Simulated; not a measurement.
Relaxed CaTiO3 (cubic perovskite):

```yaml
crystal:
  lattice:
    - [3.88239, 0.00000, 0.00000]
    - [0.00000, 3.88239, 0.00000]
    - [0.00000, 0.00000, 3.88239]
  atoms:
    - { symbol: Ca, position: [0.00000, 0.00000, 0.00000] }
    - { symbol: Ti, position: [0.50000, 0.50000, 0.50000] }
    - { symbol: O, position: [0.00000, 0.50000, 0.50000] }
    - { symbol: O, position: [0.50000, 0.50000, 0.00000] }
    - { symbol: O, position: [0.50000, 0.00000, 0.50000] }
```

In this cell atom 5 (O, nearest neighbour Ti at 1.941 Å; its periodic images, 3.9 Å or more away, move with it) is moved by s along Cartesian z, unit vector (0.000, 0.000, 1.000); all other atoms and the cell stay fixed.

Calculation: PBE (plane waves to 420 eV, PAW, scalar-relativistic). k mesh 7×7×7 (Γ-centred), Fermi-Dirac smearing 0.05 eV. Energies are smeared free energies. F∥ is the force on the atom along that direction. CaTiO3 is run without spin polarisation. CaTiO3 was relaxed with its symmetry unable to fall. The PAW data are the program's earlier set. This is a high-temperature form of CaTiO3. The zero of ΔE is the undisplaced structure.

Task: Predict the ΔE (meV/cell) and F∥ (eV/Å) at s (Å) = -0.234, -0.156, 0.078, 0.156, 0.234, 0.390.

Result: 
```tsv
s (Å)	ΔE (meV/cell)	F∥ (eV/Å)
-0.234	79.4	0.720
-0.156	34.0	0.450
0.078	8.3	-0.214
0.156	34.0	-0.450
0.234	79.4	-0.720
0.390	240.4	-1.369
```

(A displaced cell: forces are minus the slopes of the energy, force constants its curvatures, and phonons follow from these.)
